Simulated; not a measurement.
Input file for the unnamed code:

Unnamed-code input:
```yaml
crystal:
  lattice:
    - [4.3894449904, 0.0, 0.0]
    - [0.0, 4.3894449904, 0.0]
    - [0.0, 0.0, 4.3894449904]
  atoms:
    - { symbol: Sn, position: [0.0, 0.0, 0.0] }
    - { symbol: O, position: [0.5, 0.5, 0.5] }
    - { symbol: Mg, position: [0.5, 0.5, 0.0] }
    - { symbol: Mg, position: [0.5, 0.0, 0.5] }
    - { symbol: Mg, position: [0.0, 0.5, 0.5] }
kpoints:
  mp_grid: { grid: [9, 9, 9] }
basis: { xc_grid: 2 }
hamiltonian:
  xc: pbe
  pseudopotentials: { paw: { folder: ./paw }, kind: paw }
scf:
  occupations: { method: gaussian, width: 0.05 }
relax:
  f_tol: 0.01
  max_steps: 60
  cell: { stress_tol: 0.015 }
output: { eigenvalues: true }
```

Output (shortened):

```
Relaxation: its limit of steps is 60 (relax.max_steps)
Pseudopotentials: kind: paw
Pseudopotential: Sn, paw, valence charge 14
Pseudopotential: O, paw, valence charge 6
Pseudopotential: Mg, paw, valence charge 10
Functional definition: PBE
Crystal: 5 atoms, lattice volume = 84.572 Å³
Basis set: ecut = 420 eV, 1647 PW (Γ), exchange–correlation on 60×60×60 points (8 copies of the dense FFT grid, shifted against one another)
Bands: 30, of which v1, the nominal top of the filled ones, is band 25 counted from 1 (24 counted from 0)
Symmetry: 48 space group operations
Space group: Pm-3m (ITA 221), of the structure as read, at distance tolerance 4.4e-5 Å
k-points: 35 of 729
Initial density: superposition of atomic densities (chi_scale 0.1, normalization cell, long waves kept (reshape's long-wave potential 0.00 eV rms))
Initial wavefunctions: pseudopotential atomic-orbital guess
Eigensolver: davidson
Functional: x = pbe(κ = 0.804, μ = 0.2195149727645171), c = pbe(β = 0.06672455060314922)
all-band conjugate gradients solve this SCF's bands
the last iteration of the SCF fills more bands at one k-point than at another …
SCF 1 converged in 9 iterations: F = -12365.800966 eV  dr2 = 4.03e-8
relax step   1: F+E_penalty+E_count = -12365.80096637 eV  Δ(F+E_penalty+E_count) = +0.000e0 eV  max|allowed force component| = 0.0 eV/Å  Δτ_max = 0.0000 Å  P = +0.106 GPa  Ω = 84.572 Å³  (9 SCF iters, dr2 threshold 1.00e-7 eV, accepted)
density extrapolation: transplant  |δρ|_rms = 3.439e-2 e/Å³  SAD shift = 1.663e-3 e/Å³
Crystal: 5 atoms, lattice volume = 84.676 Å³
Initial density: handed on by an earlier stage of this run
Initial wavefunctions: those handed on with the density
the last iteration of the SCF fills more bands at one k-point than at another …
SCF 2 converged in 4 iterations: F = -12365.800948 eV  dr2 = 1.21e-8
relax step   2: F+E_penalty+E_count = -12365.80094761 eV  Δ(F+E_penalty+E_count) = +1.876e-5 eV  max|allowed force component| = 0.0 eV/Å  Δτ_max = 0.0000 Å  P = +0.017 GPa  Ω = 84.676 Å³  energy of the carried Pulay correction = -5.856e-5 eV  (4 SCF iters, …
density extrapolation: transplant  |δρ|_rms = 3.438e-2 e/Å³  SAD shift = 3.212e-4 e/Å³
Crystal: 5 atoms, lattice volume = 84.697 Å³
the last iteration of the SCF fills more bands at one k-point than at another …
SCF 3 converged in 5 iterations: F = -12365.800937 eV  dr2 = 1.41e-10
relax step   3: F+E_penalty+E_count = -12365.80093738 eV  Δ(F+E_penalty+E_count) = +1.024e-5 eV  max|allowed force component| = 0.0 eV/Å  Δτ_max = 0.0000 Å  P = +0.000 GPa  Ω = 84.697 Å³  energy of the carried Pulay correction = -6.987e-5 eV  (5 SCF iters, …
Crystal: 5 atoms, lattice volume = 84.697 Å³
Initial wavefunctions: pseudopotential atomic-orbital guess (no wavefunctions were taken with the density)
the last iteration of the SCF fills more bands at one k-point than at another …
SCF 4 converged in 7 iterations: F = -12365.801024 eV  dr2 = 7.18e-13
relax step   4: F+E_penalty+E_count = -12365.80102392 eV  Δ(F+E_penalty+E_count) = -8.654e-5 eV  max|allowed force component| = 0.0 eV/Å  Δτ_max = 0.0000 Å  P = +0.002 GPa  Ω = 84.697 Å³  stress off target by 1.55e-3 GPa  SCF on the basis re-selected at this …
SCF converged after 7 iterations
Free energy (F): -12365.801024 eV
Harris-Foulkes:  -12365.801024 eV  (|F-HF|=5.46e-12)
Internal energy: -12365.800946 eV  (E = F + TS)
E sigma→0 (E₀):  -12365.800985 eV
Entropy (-TS):   -0.000078 eV (-0.016 meV/atom)
Fermi energy:    9.499207 eV
--- Per-component energies (eV) ---
  E_band       = -1075.450652
  E_kinetic    = 550.933503
  E_local      = -6080.359481  (includes V_loc(G=0)·N_el)
  E_nonlocal   = 781.720882
  E_hartree    = 2225.057552
  E_xc         = -279.339709
  E_vxc        = -277.518820  (∫ρ·V_xc dr)
  E_paw        = -5436.426959  (= ΣΔE_a)
  E_vpaw       = -500.342309  (= ΣTr[D̂ρ^β])
  E_aug_tail   = 0.000459  (compensation charges beyond the density's cutoff)
  E_ewald      = -4127.387192
  E_smearing   = -0.000078  (= −TS)
  E_closure    = 0.000000  (closes the sum)
  Σ components = -12365.801024   (vs F -12365.801024, Δ=0.00e0)
--- Forces (eV/Å), atoms counted from 1 ---
  atom   1  Sn     0.00000000     0.00000000     0.00000000
  atom   2  O      0.00000000     0.00000000     0.00000000
  atom   3  Mg     0.00000000     0.00000000     0.00000000
  atom   4  Mg     0.00000000     0.00000000     0.00000000
  atom   5  Mg     0.00000000     0.00000000     0.00000000
  max |Σ_I F_I| component: 0.0 eV/Å
--- Stress (GPa, compression-positive) ---
        0.001551       0.000000       0.000000
        0.000000       0.001551       0.000000
        0.000000       0.000000       0.001551
  P = ⅓ Tr σ = 0.0016 GPa (0.016 kbar)
  The stress holds the Pulay correction. Without it, at fixed plane waves, as pw.x and ABINIT print it: P = -0.0883 GPa
  The stress includes an estimate of the error left by incomplete SCF convergence (largest component 0.0000 GPa).
--- Band table (eV; the first three rows and the last of 35) ---
  k-point 0: bands = ["-67.1143", "-67.1100", "-67.1100", "-33.8874", "-33.8874", "-33.8874", "-33.8785", "-33.8785", "-33.8785", "-33.8348", "-33.8348", "-33.8348", "-11.2653", "-11.2653", "-11.2653", "-11.2645", "-11.2645", "-10.0398", "0.5757", "3.8214", …
  k-point 1: bands = ["-67.1142", "-67.1101", "-67.1100", "-33.8870", "-33.8870", "-33.8869", "-33.8786", "-33.8786", "-33.8785", "-33.8354", "-33.8350", "-33.8350", "-11.2657", "-11.2657", "-11.2653", "-11.2643", "-11.2629", "-10.0331", "0.6061", "3.8080", …
  k-point 2: bands = ["-67.1139", "-67.1104", "-67.1100", "-33.8860", "-33.8860", "-33.8857", "-33.8790", "-33.8790", "-33.8786", "-33.8370", "-33.8356", "-33.8356", "-11.2667", "-11.2667", "-11.2652", "-11.2640", "-11.2589", "-10.0160", "0.6828", "3.8143", …
  k-point 34: bands = ["-67.1115", "-67.1114", "-67.1114", "-33.8928", "-33.8926", "-33.8926", "-33.8691", "-33.8690", "-33.8690", "-33.8689", "-33.8258", "-33.8258", "-11.2736", "-11.2733", "-11.2733", "-11.2443", "-11.2443", "-9.8823", "2.8370", "3.3649", …
  band table: 30 of 30 bands, residual norms ≤ 1.0e-3 eV
--- Relaxed structure (3 steps of the walk, 3 accepted, 1 SCFs on fresh bases) ---
  F+E_penalty+E_count = -12365.80102392 eV   max|allowed force component| = 0.0 eV/Å   (the final SCF, on the basis selected at the relaxed cell)
to start a new deck from the relaxed geometry:
  cell:  # Å, volume = 84.6966 Å³
    - [4.391591746510621, 0.0, 0.0]
    - [0.0, 4.391591746510621, 0.0]
    - [0.0, 0.0, 4.391591746510621]
  atoms:
    - { symbol: Sn, position: [0.0, 0.0, 0.0] }
    - { symbol: O, position: [0.5, 0.5, 0.5] }
    - { symbol: Mg, position: [0.5, 0.5, 0.0] }
    - { symbol: Mg, position: [0.5, 0.0, 0.5] }
    - { symbol: Mg, position: [0.0, 0.5, 0.5] }
```

Cost: around 28 core-seconds (rough) on shared cores.

The start of the workflow was typed in or built on a structure type; neither database checked (COD, Materials Project) lists it. Whether it is the stable phase at ambient conditions was not checked. The PBE relaxation kept the symmetry of its start; whether a distortion lowers the energy is not shown. Scalar-relativistic: spin–orbit coupling is off unless named, which matters more the heavier the elements.

Potentials: the earlier of the program's two PAW sets.

The unnamed code is a plane-wave DFT program.
